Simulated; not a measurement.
A distorted cell of hypothetical CeO₂ (CdI2 type):

```yaml
crystal:
  lattice:
    - [3.56734, 0.00000, 0.00000]
    - [-1.78367, 3.08941, 0.00000]
    - [0.00000, 0.00000, 4.33426]
  atoms:
    - { symbol: Ce, position: [0.00000, 0.00000, 0.00000] }
    - { symbol: O, position: [0.33333, 0.66667, 0.20613] }
    - { symbol: O, position: [0.70794, 0.36355, 0.79387] }
```

Computed with PBEsol-D3(BJ) (plane waves to 420 eV, PAW, scalar-relativistic). k mesh 9×9×6 (Γ-centred), Fermi-Dirac smearing 0.05 eV. The energy includes the smearing's −TS. Stress and pressure are positive under compression. CeO2 is run without spin polarisation. CeO2 was placed on the CdI2 prototype; in this space group it isn't among the measured cells at hand, so it is a hypothetical phase, unless it forms under other conditions; the measured ambient cells at hand have space group No. 225. CeO2 was relaxed with its symmetry unable to fall. The filling of the f shell was not checked against other fillings, so treat energies with care.

Problem. What forces act on the atoms (eV/Å, Cartesian)?

Solution. 
```csv
atom,Fx,Fy,Fz
Ce1,0.343,0.409,0.100
O2,0.172,0.133,0.037
O3,-0.514,-0.542,-0.137
```

Problem. Give the stress tensor in GPa and the pressure.

Solution. 
```
   1.05     0.36     1.92
   0.36     0.36     1.92
   1.92     1.92     0.54
```
The pressure, a third of the trace, is 0.65 GPa.

Problem. In it atom 3 sits (0.093, 0.093, 0.000) Å away from its relaxed site. What is its energy relative to the relaxed cell?

Solution. 49.4 meV/cell.

(For displaced atoms, the force is minus the slope of the energy, and its curvature is a force constant, which sets phonon frequencies.)
